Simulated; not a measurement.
## ScIn3 and its competing phases

Computed with DFT PBE, scalar-relativistic, plane waves, PAW. Settings: cutoff 420 eV, Γ-centred meshes spaced at most about 0.3 Å⁻¹, and about 0.25 Å⁻¹ or finer for metals (2π included), Gaussian smearing. No spin polarisation.

The zero of energy is the elements' standard structures at the same level; no fitted shifts are applied.

These are static total energies at zero pressure.

The competitors are the elements and 5 reference phases of this chemical system (from databases or known types: Sc2In, Sc3In, ScIn, ScIn2, ScIn3), relaxed at the same level; other known phases may be missing.

The candidate was reached from: random cell.

```
Sc In
1.0
     5.97688    0.00000    0.00000
    -2.98844    5.17613    0.00000
     0.00000    0.00000    3.11481
Sc In
1 3
Direct
  0.00000 0.00000 0.00000
  0.50000 0.00000 0.50000
  0.00000 0.50000 0.50000
  0.50000 0.50000 0.50000
```

Problem. Where does it stand against these competitors?

Solution. Not the lowest form: another structure of the same formula lies lower. Its formation energy is -0.193 eV/atom. The lowest competing phase at this composition is this:

```tsv
phase	space group	source	share of atoms	ΔE_f (eV/atom)
ScIn3	Pm-3m (No. 221)	Materials Project	1.0000	-0.307
```

The candidate lies 114 meV/atom above this phase. The candidate matches no cell in the subsets of the Crystallography Open Database and the Materials Project at hand. It is metastable at best. Whether it is a true minimum wasn't tested by phonons.
